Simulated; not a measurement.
hypothetical CrGe (rock salt)

```xyz
2
Lattice="0.0000 2.4666 2.4666 2.4666 0.0000 2.4666 2.4666 2.4666 0.0000" Properties=species:S:1:pos:R:3 pbc="T T T"
Ge     0.0000     0.0000     0.0000
Cr     2.4666     2.4666     2.4666
```

Grid over V/V₀ and (c/a)/(c/a)₀, subscript 0 meaning the relaxed cell; the conventional c axis lies along z; no internal relaxation.

Calculation: PBEsol (plane waves to 420 eV, PAW, scalar-relativistic). k mesh 16×16×16 (Γ-centred), Fermi-Dirac smearing 0.05 eV. Stress and pressure are positive under compression. With partly filled bands, the response to shear is sensitive to the k mesh, so small differences along c/a are uncertain. CrGe was placed on the rocksalt prototype; in this space group it isn't among the measured cells at hand, so it is a hypothetical phase, unless it forms under other conditions. CrGe was relaxed with its symmetry unable to fall. Relaxed CrGe ends ferromagnetic. Other magnetic orders were not checked, so this need not be the ground state. The last digit holds for this mesh only.

Changes of P (GPa) from the point V/V₀ = 1.000, (c/a)/(c/a)₀ = 1.000 when one coordinate moves alone (two changes are said to add if the coupling is within 5 % of the smaller one, nearly so within 20 %):

| point | change |
|---|---|
| V/V₀ = 1.000, (c/a)/(c/a)₀ = 0.920 | 1.97 |
| V/V₀ = 1.000, (c/a)/(c/a)₀ = 0.947 | 0.79 |
| V/V₀ = 1.000, (c/a)/(c/a)₀ = 0.973 | 0.18 |
| V/V₀ = 0.960, (c/a)/(c/a)₀ = 1.000 | 5.61 |
| V/V₀ = 0.973, (c/a)/(c/a)₀ = 1.000 | 3.60 |
| V/V₀ = 0.987, (c/a)/(c/a)₀ = 1.000 | 1.73 |
| V/V₀ = 1.013, (c/a)/(c/a)₀ = 1.000 | -1.60 |
| V/V₀ = 1.027, (c/a)/(c/a)₀ = 1.000 | -3.09 |
| V/V₀ = 1.040, (c/a)/(c/a)₀ = 1.000 | -4.47 |
| V/V₀ = 1.000, (c/a)/(c/a)₀ = 1.027 | 0.18 |
| V/V₀ = 1.000, (c/a)/(c/a)₀ = 1.053 | 0.71 |
| V/V₀ = 1.000, (c/a)/(c/a)₀ = 1.080 | 1.59 |

What is the change at V/V₀ = 0.960, (c/a)/(c/a)₀ = 0.920, where both move, and how far is it from the sum?

The sum of the single changes is 5.61 + (1.97) = 7.58; the calculation gives 7.87, so the coupling contributes 0.29 (under 20 % of the smaller single change, nearly additive).

(A scan under strain: stresses follow from slopes of the energy per volume, elastic moduli from its curvatures.)
